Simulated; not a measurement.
**Sc: computed property card**

Sc:
```
Sc
1.0
    3.24176     0.00000     0.00000
   -1.62088     2.80745     0.00000
    0.00000     0.00000    10.36133
Sc
4
Cartesian
  0.00000   0.00000   0.00000
  0.00000   0.00000   5.18067
  0.00000   1.87163   2.59033
  1.62088   0.93582   7.77100
```

Space group P6_3/mmc (No. 194), dhcp (α-La type); conventional cell a = 3.2418 Å, b = 3.2418 Å, c = 10.3613 Å, α = 90.00°, β = 90.00°, γ = 120.00°.

Method: plane-wave PAW PBEsol. Structure relaxed to zero pressure with the same functional. Other levels are named where they apply.

### Cell and energy

Volume per atom: 23.57 Å³
Density: 3.17 g/cm³

### Electronic structure

* **Electronic character**: metallic (no gap)
* **Density of states at the Fermi level**: 1.9 states/eV per atom (mean over ±0.08 eV)

### Mechanics

Bulk modulus (Birch–Murnaghan fit): 54.7 GPa
Pressure derivative B′: 3.1
Elastic constants (relaxed ions, GPa): C11 = 93.1, C12 = 40.3, C13 = 31.4, C33 = 104, C44 = 26.5
Mechanical stability: stable (all eigenvalues of C positive)
Hill bulk and shear moduli: 55.2 and 28.2 GPa
Young's modulus: 72.2 GPa
Poisson's ratio: 0.28
Debye temperature from the elastic constants: 345 K

### Phonons

Highest zone-centre frequency: 215 cm⁻¹
Zone-centre stability: no imaginary mode at Γ

The start of the workflow was typed in or built on a structure type. Its sites differ from those of the usual phase in this space group: another stacking or structure type. Symmetry was held in the PBEsol relaxation. The run is not spin-polarised. As this level gives no gap, shear constants depend on the k-mesh and smearing (Fermi–Dirac, 0.1 eV here). As this level gives no gap, phonon frequencies hold no LO–TO term and depend on the k-mesh and smearing (Fermi–Dirac, 0.1 eV here). Axis ratios of metals converge slowly with the k-mesh, so a and c are less sure than the volume.

Potentials: the earlier of the program's two PAW sets. The files were generated under PBE; for other functionals the program regenerates the frozen cores, and for LDA and PBEsol the local potential too.
